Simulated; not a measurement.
Mn$_{3}$SnN:
```
Mn3SnN
1.0
    3.81639     0.00000     0.00000
    0.00000     3.81639     0.00000
    0.00000     0.00000     3.81639
Mn Sn N
3 1 1
Cartesian
  0.00000   1.90819   1.90819
  1.90819   0.00000   1.90819
  1.90819   1.90819   0.00000
  0.00000   0.00000   0.00000
  1.90819   1.90819   1.90819
```
The run started spin-polarised and ended ferromagnetic, with 2.42 μB per cell.

Relaxed with PBEsol. Special points in fractions of this cell's reciprocal vectors: Γ (0.000, 0.000, 0.000); X (0.000, 0.500, 0.000); M (0.500, 0.500, 0.000); R (0.500, 0.500, 0.500).

List the band energies nearest the Fermi level at these points for DFT-PBEsol with PAW potentials.

In eV from the Fermi level; about four levels below and three above (degenerate sets whole), none deeper than 8.9 eV; points with the same levels are listed once.

```
k                                  below                     above
---  -----------------------------------  ------------------------
Γ ↑        -1.16 -1.16 -1.16 -0.71 -0.71            0.49 0.49 0.49
X ↑              -1.16 -1.16 -0.90 -0.34            0.20 0.20 0.49
M ↑              -0.96 -0.84 -0.69 -0.58            0.81 0.81 0.85
R ↑        -1.87 -1.87 -1.87 -0.82 -0.82            0.37 0.37 0.37
Γ ↓              -3.00 -3.00 -0.03 -0.03            0.06 0.06 0.06
X ↓              -0.35 -0.26 -0.26 -0.24            0.32 0.76 0.76
M ↓              -1.36 -1.36 -0.57 -0.33            0.01 0.51 0.60
R ↓  -1.64 -1.64 -1.64 -1.26 -1.26 -1.26  0.53 0.53 1.10 1.10 1.10
```

Space group Pm-3m (anti-perovskite). The first step of the workflow began from a Materials Project structure, measured or hypothetical; the Crystallography Open Database files this formula in space group No. 221, but the cells were not matched. Its standing as an ambient phase is unchecked. Symmetry was held in the PBEsol relaxation; whether a distortion lowers the energy is not shown. Spin order of the final state: ferromagnetic, chosen from 4 collinear starts compared on coarse meshes (ties went to the first, and starts can fall back to one state), not a proven ground state. No Hubbard U is applied. Point labels follow the cubic cell of the run. Scalar-relativistic: spin–orbit coupling is off unless named, which matters more the heavier the elements.

Potentials: the later of the program's two PAW sets.
